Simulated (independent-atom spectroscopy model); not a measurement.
Electron backscattering and penetration of HfGeMo

Material: HfGeMo, density 11.278 g/cm³ (from a DFT-relaxed cell). Monte Carlo simulation with 6000 electron tracks, free-atom Dirac elastic cross sections and the Joy-Luo stopping power; no straggling, secondaries or channelling.

Beam tilt 0° from the normal.

```tsv
beam (keV)	backscatter coefficient	mean exit energy / beam energy	depth holding 99 % of tracks (nm)	median deposition depth (nm)	radius holding 90 % of exits (nm)
2	0.39	0.71	30	8.4	13
3	0.39	0.73	51	15	23
15	0.42	0.75	530	160	280
```

Run: 0.74 s of CPU time on 1 thread of Intel(R) Xeon(R) Processor @ 2.60GHz (shared host), peak memory 0.87 GiB.
